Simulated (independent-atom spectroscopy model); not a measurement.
# CeGa₂: ion backscattering

Material: CeGa₂, density 6.838 g/cm³ (from a DFT-relaxed cell). Simulated ion backscattering from a thin film (Rutherford cross sections with L'Ecuyer screening, mean atomic weights, no energy loss or resonances); ideal resolution, and atoms about as light as the ion give no peak.

Conditions: 0.1 MeV ¹H ions, scattering angle 170°.

| energy (keV) | assignment | relative intensity | kinematic factor | cross section (b/sr) |
| --- | --- | --- | --- | --- |
| 94.4 | Ga | 61.1 | 0.9443 | 120 |
| 97.2 | Ce | 100.0 | 0.9719 | 394 |
